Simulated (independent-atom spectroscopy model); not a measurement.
# Electron backscattering and penetration of TbGa

Material: TbGa, density 7.868 g/cm³ (from a cell in the Crystallography Open Database). Simulated by single-scattering Monte Carlo in a thick homogeneous target (6000 tracks per energy, so values carry statistical noise): Dirac partial-wave elastic cross sections of free atoms and continuous slowing down by the Joy-Luo formula, without straggling or secondary electrons. Tracks are followed down to 3 % of the beam energy or 100 eV, whichever is larger.

Beam tilt 0° from the normal.

| beam (keV) | backscatter coefficient | mean exit energy / beam energy | depth holding 99 % of tracks (nm) | median deposition depth (nm) | radius holding 90 % of exits (nm) |
| --- | --- | --- | --- | --- | --- |
| 2 | 0.39 | 0.71 | 43 | 12 | 19 |
| 5 | 0.39 | 0.73 | 150 | 42 | 70 |
| 30 | 0.40 | 0.74 | 2400 | 700 | 1300 |

Run: 0.99 s of CPU time on 1 thread of Intel(R) Xeon(R) Processor @ 2.60GHz (shared host), peak memory 0.87 GiB.
